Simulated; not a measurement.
CaH₂Si₂:
```yaml
crystal:
  lattice:
    - [3.24471, 0.00000, 0.00000]
    - [-1.62236, 2.81000, 0.00000]
    - [0.00000, 0.00000, 41.00000]
  atoms:
    - { symbol: H, position: [0.33333, 0.66667, 0.40798] }
    - { symbol: Si, position: [0.33333, 0.66667, 0.44437] }
    - { symbol: Ca, position: [0.00000, 0.00000, 0.50000] }
    - { symbol: Si, position: [0.66667, 0.33333, 0.55563] }
    - { symbol: H, position: [0.66667, 0.33333, 0.59202] }
```
Free-standing layer in the xy plane with vacuum along z and no interaction between images.

Relaxed with r²SCAN+D4.

Q: All from r²SCAN+D4 in a plane-wave PAW code, unless another level is named. Give the electronic character.

A: metallic.

Q: Next, the work function?

A: 4.67 eV.

Space group P-3m1 (H-capped MSi2 (111) trilayer-type). The layer was typed in or built on a layer type; whether it exists free-standing was not checked. Symmetry was held in the r²SCAN+D4 relaxation; whether a distortion lowers the energy is not shown.

Potentials: the later of the program's two PAW sets.
